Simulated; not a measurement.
TaRu:
```yaml
crystal:
  lattice:
    - [3.05622, 0.00000, 0.00000]
    - [0.00000, 3.05622, 0.00000]
    - [0.00000, 0.00000, 3.42403]
  atoms:
    - { symbol: Ta, position: [0.50000, 0.50000, 0.50000] }
    - { symbol: Ru, position: [0.00000, 0.00000, 0.00000] }
```

Relaxed with PBE. Special points in fractions of this cell's reciprocal vectors: Γ (0.000, 0.000, 0.000); X (0.000, 0.500, 0.000); M (0.500, 0.500, 0.000); Z (0.000, 0.000, 0.500); R (0.000, 0.500, 0.500); A (0.500, 0.500, 0.500).

Q: List the band energies nearest the Fermi level at these points for the unnamed program at the PBE with spin–orbit coupling level (PAW).

A: In eV from the Fermi level; about four levels below and three above (degenerate sets whole), none deeper than 8.9 eV; points with the same levels are listed once.

```
k                    below                above
-  -----------------------  -------------------
Γ  -2.27 -2.27 -1.44 -1.44  0.40 0.40 1.80 1.80
X  -1.17 -1.17 -0.72 -0.72  0.55 0.55 1.69 1.69
M  -4.52 -4.52 -4.52 -4.52  0.28 0.28 0.96 0.96
Z  -0.80 -0.80 -0.01 -0.01  0.67 0.67 1.03 1.03
R  -3.34 -3.34 -0.89 -0.89  0.16 0.16 0.57 0.57
A  -2.50 -2.50 -0.36 -0.36  0.32 0.32 3.66 3.66
```

Space group P4/mmm (L1₀ or tetragonal B2). The workflow started from a Materials Project entry (that database holds measured and hypothetical structures alike); the Crystallography Open Database files this formula in space group No. 123, but the cells were not matched. Whether it is the stable phase at ambient conditions was not checked. The PBE relaxation kept the symmetry of its start; of distortions, only those at the zone centre were tested. No spin polarisation was allowed.

Potentials: the later of the program's two PAW sets.
